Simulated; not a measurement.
Input:

EuPAu:
```
CELL_PARAMETERS angstrom
      4.29553     0.00000     0.00000
     -2.14776     3.72004     0.00000
      0.00000     0.00000     8.27372
ATOMIC_POSITIONS crystal
  Eu 0.00000 0.00000 0.50000
  Eu 0.00000 0.00000 0.00000
  P  0.66667 0.33333 0.75000
  P  0.33333 0.66667 0.25000
  Au 0.33333 0.66667 0.75000
  Au 0.66667 0.33333 0.25000
```
The run is spin-polarised.

This is the r²SCAN-relaxed structure.

Q: All from the unnamed program at the r²SCAN level (PAW), unless another level is named. Predict the magnetic order.

A: ferromagnetic.

Space group P6_3/mmc. The workflow started from a Materials Project entry (that database holds measured and hypothetical structures alike); the Crystallography Open Database files this formula in space group No. 194, but the cells were not matched. Whether it is the stable phase at ambient conditions was not checked. The cell was relaxed with r²SCAN under the symmetry of its start; its stability against distortions is not shown here. Magnetic state: ferromagnetic, chosen from 4 collinear starts compared on coarse meshes (ties went to the first, and starts can fall back to one state), not a proven ground state. The 4f shell is in the valence, and the state reached may lie above the lowest one. Other orbital occupations within this spin state were not tried. No Hubbard U is applied. Spin–orbit coupling is left out wherever it is not named.

Potentials: the later of the program's two PAW sets.
